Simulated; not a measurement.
A relaxed cell of SnO$_{2}$ (Pbcn (No. 60)), relaxed on a k-mesh at least as fine as the one used below. Method: PBE (plane waves to 420 eV, PAW, scalar-relativistic). Γ-centred k-mesh 4×3×4 on the run's cell (coarser than for final values), Fermi–Dirac smearing 0.05 eV.

```
CELL_PARAMETERS angstrom
      4.78971     0.00000     0.00000
      0.00000     5.82365     0.00000
      0.00000     0.00000     5.30584
ATOMIC_POSITIONS crystal
  Sn 0.50000 0.16511 0.75000
  Sn 0.00000 0.33489 0.25000
  Sn 0.50000 0.83489 0.25000
  Sn 0.00000 0.66511 0.75000
  O  0.23011 0.39290 0.92185
  O  0.73011 0.10710 0.07815
  O  0.76989 0.60710 0.07815
  O  0.26989 0.89290 0.92185
  O  0.76989 0.39290 0.57815
  O  0.26989 0.10710 0.42185
  O  0.23011 0.60710 0.42185
  O  0.73011 0.89290 0.57815
```

The atoms are displaced by (Å):

```json
[
 {"atom": "Sn1", "ux": "-0.108", "uy": "0.010", "uz": "0.033"},
 {"atom": "Sn2", "ux": "-0.053", "uy": "-0.012", "uz": "-0.026"},
 {"atom": "Sn3", "ux": "-0.092", "uy": "0.019", "uz": "-0.186"},
 {"atom": "Sn4", "ux": "-0.085", "uy": "0.027", "uz": "-0.025"},
 {"atom": "O5", "ux": "0.095", "uy": "-0.044", "uz": "-0.050"},
 {"atom": "O6", "ux": "-0.003", "uy": "0.008", "uz": "0.015"},
 {"atom": "O7", "ux": "0.135", "uy": "-0.176", "uz": "0.164"},
 {"atom": "O8", "ux": "0.167", "uy": "-0.073", "uz": "0.035"},
 {"atom": "O9", "ux": "-0.008", "uy": "-0.029", "uz": "0.123"},
 {"atom": "O10", "ux": "-0.055", "uy": "-0.049", "uz": "0.047"},
 {"atom": "O11", "ux": "-0.033", "uy": "0.050", "uz": "-0.154"},
 {"atom": "O12", "ux": "0.118", "uy": "0.083", "uz": "0.138"}
]
```

Problem. What forces (eV/Å) and pressure result?

Solution. 
| atom | Fx | Fy | Fz |
|---|---|---|---|
| Sn1 | 2.99 | -1.21 | -2.31 |
| Sn2 | 2.81 | -2.84 | 2.78 |
| Sn3 | 4.46 | -1.62 | 8.54 |
| Sn4 | 1.56 | -1.85 | 0.39 |
| O5 | -2.40 | 2.27 | 1.62 |
| O6 | -0.21 | -0.88 | 0.03 |
| O7 | -3.30 | 5.06 | -3.00 |
| O8 | -4.83 | 0.22 | -6.71 |
| O9 | 0.39 | 0.16 | -0.83 |
| O10 | 0.16 | 0.15 | -0.78 |
| O11 | 0.07 | -0.26 | 1.59 |
| O12 | -1.71 | 0.80 | -1.32 |

Pressure +9.4 GPa.

Problem. Estimate the energy cost of the displacement in the harmonic approximation and compare with the calculation.

Solution. For a harmonic well ΔE = −½ Σ F·u = 3.433 eV a cell, or 286 meV/atom. The calculated energy relative to the undisplaced cell is +0.24 eV/atom, so anharmonic terms matter at this amplitude.

No spin polarisation in the result.

The run that gave the undisplaced cell could not lose the symmetry of its start; a randomly shaken copy of 12 atoms returns to this structure.

The first start was generated by placing the elements on the sites of a structure type. Materials Project lists a structure of SnO2 in the same space group, Pbcn (No. 60); the sites were not compared with it, nor with measured phases. Known forms of SnO2 include space group No. 136.
